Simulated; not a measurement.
MgTe (zinc blende, space group No. 216) at seven volumes, LDA in a plane-wave PAW code, scaled uniformly. One row is withheld.

```csv
V (Å³/atom),P (GPa),gap on the k-mesh (eV)
29.381,4.44,2.51
30.350,2.73,2.56
31.318,1.26,2.52
32.287,0.00,2.38
33.256,-1.08,2.25
34.224,-2.00,2.12
35.193,?,?
```

Fit the shown pressures and predict the withheld one.

P = (3/2)B₀(x^(7/2) − x^(5/2))[1 + (3/4)(B′ − 4)(x − 1)] with x = (V₀/V)^(2/3). Least squares on the six rows gives V₀ = 32.289 Å³/atom, B₀ = 38.8 GPa, B′ = 4.11. At V = 35.193, x = 0.9442 and P = -2.80 GPa. The run itself gave -2.79 GPa.

Do the same for the gap.

A parabola in y = ln(V/V₀) gives E_g = 2.41 + (-3.7)y + (-26)y² eV; at y = 0.0861 that is 1.89 eV. The run gave 2.01 eV, so one smooth curve does not hold; the edges may move to other bands or points.

Space group F-43m (zinc blende). Symmetry was held in the LDA relaxation; of distortions, only those at the zone centre were tested. Spin–orbit coupling is left out wherever it is not named.

Potentials: the later of the program's two PAW sets.
